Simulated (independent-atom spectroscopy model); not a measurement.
# X-ray reflectivity of MoSe₂ / NiO / Si

Calculated: specular X-ray reflectivity by Parratt recursion with Névot-Croce roughness and Henke factors; no beam divergence or background; θ is the grazing angle of incidence, not 2θ. Photon energy 10000 eV; layers from the top.

```tsv
layer	density (g/cm³)	thickness (nm)	roughness of its top (nm)
MoSe₂	5.89	5.39	0.42
NiO	6.37	45.6	0.87
Si	2.33	substrate	0.31
```

(θ (°), log₁₀ R): (0.070, -0.01), (0.090, -0.01), (0.110, -0.01), (0.130, -0.02), (0.150, -0.02), (0.170, -0.03), (0.190, -0.04), (0.210, -0.04), (0.230, -0.06), (0.250, -0.09), (0.270, -0.15), (0.290, -0.42), (0.310, -0.82), (0.330, -1.10), (0.350, -1.58), (0.370, -1.54), (0.390, -1.89), (0.410, -2.09), (0.430, -1.88), (0.450, -2.92), (0.470, -2.05), (0.490, -2.27), (0.510, -2.83), (0.530, -2.14), (0.550, -2.49), (0.570, -2.85), (0.590, -2.27), (0.610, -2.56), (0.630, -3.05), (0.650, -2.43), (0.670, -2.61), (0.690, -3.33), (0.710, -2.65), (0.730, -2.67), (0.750, -3.48), (0.770, -2.96), (0.790, -2.78), (0.810, -3.41), (0.830, -3.39), (0.850, -2.95), (0.870, -3.33), (0.890, -4.02), (0.910, -3.19), (0.930, -3.32), (0.950, -4.59), (0.970, -3.49), (0.990, -3.37), (1.010, -4.24), (1.030, -3.89), (1.050, -3.47), (1.070, -3.93), (1.090, -4.49), (1.110, -3.62), (1.130, -3.77), (1.150, -5.21), (1.170, -3.87), (1.190, -3.73), (1.210, -4.52), (1.230, -4.30), (1.250, -3.79)

The reflectivity stays below one half from 0.29° on. Away from its ends the grid shows 15 minima deeper than 0.02 in log₁₀ R, and log₁₀ R is -3.8 at 1.25°. Above the critical angle this step would barely resolve the fastest fringes.
